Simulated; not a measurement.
Here is the system:

TiPbO$_{3}$:
```
TiPbO3
1.0
    3.92257     0.00000     0.00000
    0.00000     3.92257     0.00000
    0.00000     0.00000     3.92257
Pb Ti O
1 1 3
Cartesian
  0.00000   0.00000   0.00000
  1.96129   1.96129   1.96129
  0.00000   1.96129   1.96129
  1.96129   1.96129   0.00000
  1.96129   0.00000   1.96129
```

This is the HSE06-relaxed structure.

Problem. All from HSE06 (plane waves, PAW), unless another level is named. Give the band gap.

Solution. 2.72 eV (smallest direct gap 2.73 eV).

Problem. And the gap with spin–orbit coupling?

Solution. 2.67 eV (at the special points and the edges found without it). This run used a 4×4×4 mesh, the one without spin–orbit coupling 5×5×5, so the small difference between the two gaps is not the effect of the coupling alone.

Problem. Predict the conduction-band minimum.

Solution. at Γ.

Problem. What about the valence-band maximum?

Solution. at X.

Space group Pm-3m (cubic perovskite). This is a known high-temperature phase of the composition, computed here at zero pressure and temperature. The HSE06 relaxation kept the symmetry of its start; its stability against distortions is not shown here. The run is not spin-polarised. The hybrid was solved on a coarse mesh, the path and, where they were found, the r²SCAN edge points; its band edges are the extreme levels among these. Scalar-relativistic: spin–orbit coupling is off unless named, which matters more the heavier the elements.

Potentials: the later of the program's two PAW sets.
